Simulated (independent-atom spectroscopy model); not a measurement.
## X-ray reflectivity of La / MgF₂ / SrTiO₃

Calculated: specular X-ray reflectivity by Parratt recursion with Névot-Croce roughness and Henke factors; no beam divergence or background; θ is the grazing angle of incidence, not 2θ. Photon energy 17479.3 eV; layers from the top.

```csv
layer,density (g/cm³),thickness (nm),roughness of its top (nm)
La,5.41,12.3,0.18
MgF₂,2.9,5.04,0.42
SrTiO₃,5.12,substrate,0.89
```

```tsv
θ (°)	log₁₀ R
0.08	-0.03
0.11	-0.05
0.14	-0.63
0.17	-0.66
0.2	-1.51
0.23	-2.40
0.26	-1.77
0.29	-1.99
0.32	-2.70
0.35	-3.03
0.38	-2.86
0.41	-2.97
0.44	-3.06
0.47	-3.13
0.5	-3.45
0.53	-3.92
0.56	-3.60
0.59	-3.43
0.62	-3.60
0.65	-4.05
0.68	-4.29
0.71	-4.05
0.74	-3.98
0.77	-4.08
0.8	-4.29
0.83	-4.53
0.86	-4.57
0.89	-4.44
0.92	-4.40
0.95	-4.53
0.98	-4.79
1.01	-4.94
1.04	-4.82
1.07	-4.75
1.1	-4.82
1.13	-5.00
1.16	-5.17
1.19	-5.17
1.22	-5.10
1.25	-5.10
```

The reflectivity stays below one half from 0.14° on. Away from its ends the grid shows 7 minima deeper than 0.02 in log₁₀ R, and log₁₀ R is -5.1 at 1.25°. Above the critical angle this step would barely resolve the fastest fringes.
